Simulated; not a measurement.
Task: Monolayer Ti₂CO₂ (M2XT2 MXene (fcc sites)-type, P-3m1 in the vacuum cell, 5 atoms) is relaxed with PBE (plane waves, PAW). What in-plane lattice and thickness result?

Result: a = 3.029 Å; 4.43 Å between the outermost nuclei.

Band gap: 0.34 eV (indirect). Valence-band maximum: at Γ. Conduction-band minimum: at M. Ionisation potential (Kohn–Sham): 5.80 eV. Electron affinity (Kohn–Sham): 5.46 eV. Electron effective mass, in the valley at M: 0.41 perpendicular to Γ–M, 4.5 along Γ–M (mₑ). Hole effective mass, in the valley at Γ: band 1: 0.17 mₑ; band 2: 0.12 mₑ.

The layer was typed in or built on a layer type; whether it exists free-standing was not checked. Symmetry was held in the PBE relaxation; whether a distortion lowers the energy is not shown. No spin polarisation was allowed.

Potentials: the later of the program's two PAW sets.
